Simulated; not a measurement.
A plane-wave DFT run (scalar-relativistic PAW potentials unless the input names others): input and command.

```yaml
crystal:
  lattice:
    - [0.0, 3.8385687204, 3.8385687204]
    - [3.8385687204, 0.0, 3.8385687204]
    - [3.8385687204, 3.8385687204, 0.0]
  atoms:
    - { symbol: Ba, position: [0.25, 0.25, 0.25], spin: 2.0 }
    - { symbol: Ba, position: [0.75, 0.75, 0.75] }
    - { symbol: As, position: [0.0, 0.0, 0.0] }
basis:
  ecutwfc: 420
kpoints:
  mp_grid: { grid: [10, 10, 10] }
hamiltonian:
  xc: pbe
scf:
  occupations: { method: gaussian, width: 0.1 }
  max_iter: 50
output:
  forces: true
  eigenvalues: true
  stress: true
relax:
  adjacent_minimum: "off"
  f_tol: 0.01
  max_steps: 80
  cell: { stress_tol: 0.05 }
```

```bash
dft run input.yaml --threads 1 --pin off --max-ram 2560MiB --backend cpu --events-out ev --progress --plain --runs-dir out
```

Problem. Will this input run?

Solution. The program refuses it, because of a moment without spin polarisation (crystal.atoms[0].spin: not typed → 2.0). Without that key it is accepted.

Abridged log:
```
Error: inconsistent input (magnetization.spin_polarized): false but per-atom `spin:`, `per_species`, `initial_magnetization`, `magnetic_field`, or `spin_locking` is set
```